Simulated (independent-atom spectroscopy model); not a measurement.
**Ion backscattering of GdMgGa**

Material: GdMgGa, density 6.066 g/cm³ (from a DFT-relaxed cell). Simulated ion backscattering from a thin film (Rutherford cross sections with L'Ecuyer screening, mean atomic weights, no energy loss or resonances); ideal resolution, and atoms about as light as the ion give no peak.

Conditions: 2.3 MeV ⁴He ions, scattering angle 150°.

```tsv
energy (keV)	assignment	relative intensity	kinematic factor	cross section (b/sr)
1237	Mg	3.4	0.5376	0.154
1856	Ga	23.5	0.8069	1.07
2092	Gd	100.0	0.9094	4.55
```
